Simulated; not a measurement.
Consider the following.

Starting cell, HfS$_{2}$ (CdI2 type):

```
CELL_PARAMETERS angstrom
      3.63033     0.00000     0.00000
     -1.81516     3.14395     0.00000
      0.00000     0.00000     5.87901
ATOMIC_POSITIONS crystal
  Hf 0.00000 0.00000 0.00000
  S  0.33333 0.66667 0.24460
  S  0.66667 0.33333 0.75540
```

Scan: atom 1 (Hf, nearest neighbour S at 2.542 Å; its periodic images, 3.6 Å or more away, move with it) is displaced towards the nearest neighbour, direction (0.000, 0.825, 0.566) in Cartesian axes, by s. The other atoms stay.

Computed with r2SCAN+rVV10 (plane waves to 500 eV, PAW, scalar-relativistic). k mesh 8×8×5 (Γ-centred), Fermi-Dirac smearing 0.05 eV. The energy includes the smearing's −TS. HfS2 is run without spin polarisation. HfS2 was relaxed with its symmetry unable to fall. Spin-orbit coupling is left out, though Hf is heavy. The zero of ΔE is the undisplaced structure.

The scan covers s from -0.250 to 0.250 Å in 11 points.

Question: Is this a single well or a double well?

Answer: A single well with its minimum at or next to zero displacement.

Question: Is the energy the same for equal positive and negative displacements?

Answer: Even: the same for both signs. With its periodic images moving along, the atom's site symmetry in this cell is -3m..

Question: What is the energy change at s = 0.250 Å?

Answer: 313 meV/cell.

Question: What force acts on the atom along the line at s = -0.250 Å?

Answer: 2.93 eV/Å.

Question: What is the force constant k = d²E/ds² of this move at s = 0?

Answer: 8.24 eV/Å².

(A displaced cell: forces are minus the slopes of the energy, force constants its curvatures, and phonons follow from these.)
